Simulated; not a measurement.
Property card for AlPt

AlPt (CsCl type, space group No. 221), a = b = c = 3.066 Å, α = β = γ = 90.00°.

Space group Pm-3m (No. 221), CsCl type; conventional cell a = 3.0662 Å, b = 3.0662 Å, c = 3.0662 Å, α = 90.00°, β = 90.00°, γ = 90.00°.

Method: r²SCAN in a plane-wave PAW code. Structure relaxed to zero pressure with the same functional. Other levels are named where they apply.

### Cell and energy

| Item | Result |
|---|---|
| Volume per atom | 14.41 Å³ |
| Density | 12.79 g/cm³ |
| Formation energy from the elements (no fitted shifts) | -0.99 eV/atom |

### Electronic structure

| Item | Value |
|---|---|
| Electronic character | metallic (no gap) |
| Density of states at the Fermi level | 0.31 states/eV per atom (mean over ±0.08 eV) |
| Gap with spin–orbit coupling | none (metallic) |

### Mechanics

| Property | Result |
|---|---|
| Bulk modulus (Birch–Murnaghan fit) | 204 GPa |
| Pressure derivative B′ | 4.6 |
| Elastic constants (relaxed ions, GPa) | C11 = 212, C12 = 199, C44 = 90.2 |
| Mechanical stability | stable (all eigenvalues of C positive) |

### Phonons

| Property | Value |
|---|---|
| Highest zone-centre frequency | 223 cm⁻¹ |
| Zone-centre stability | no imaginary mode at Γ |

### Charges

| Quantity | Value |
|---|---|
| Bader charges | Al +2.17, Pt -2.17 e |

The workflow started from a Materials Project entry (that database holds measured and hypothetical structures alike); the Crystallography Open Database copy checked does not list it. Whether it is the stable phase at ambient conditions was not checked. The r²SCAN relaxation kept the symmetry of its start. The run is not spin-polarised. As this level gives no gap, shear constants depend on the k-mesh and smearing (Fermi–Dirac, 0.1 eV here). As this level gives no gap, phonon frequencies hold no LO–TO term and depend on the k-mesh and smearing (Fermi–Dirac, 0.1 eV here). The references for the formation energy are fcc Al and fcc Pt at this level. Spin–orbit coupling is left out wherever it is not named.

Potentials: the later of the program's two PAW sets.
